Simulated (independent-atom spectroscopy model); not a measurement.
Electron-excited X-ray lines of LiCrFe₄O₈

Material: LiCrFe₄O₈, density 4.501 g/cm³ (from a DFT-relaxed cell). Calculated thin-foil intensities (RBEB ionisation, xraylib yields and rates) for an ideal detector. Only a fixed set of main lines is modelled (Kα, Kβ; from Sc Lℓ, Lη, Lα, Lβ1-4,6,15, Lγ1-3; from Gd Mα and Mβ, which are rough), and Siegbahn partners within 80 eV are merged at their weighted mean. Lines under 0.5 % are left out.

Conditions: 200 keV beam, spectrum up to 20 keV.

Peaks as energy (keV) (assignment, relative intensity): 0.500 (Cr Lℓ, 2.1), 0.510 (Cr Lη, 0.61), 0.525 (O Kα1,2, 100.0), 0.572 (Cr Lα1,2, 12.9), 0.581 (Cr Lβ1, 4.1), 0.615 (Fe Lℓ, 7.7), 0.628 (Fe Lη, 2.1), 0.652 (Cr Lβ3,4, 0.91), 0.704 (Fe Lα1,2, 72.7), 0.718 (Fe Lβ1, 20.8), 0.792 (Fe Lβ3,4, 4.1), 5.412 (Cr Kα1,2, 25.3), 5.947 (Cr Kβ1,3, 3.3), 6.400 (Fe Kα1,2, 99.0), 7.058 (Fe Kβ1,3, 13.3).

No peak is listed for Li: its lines are not excited, lie outside the range or fall under the cut.
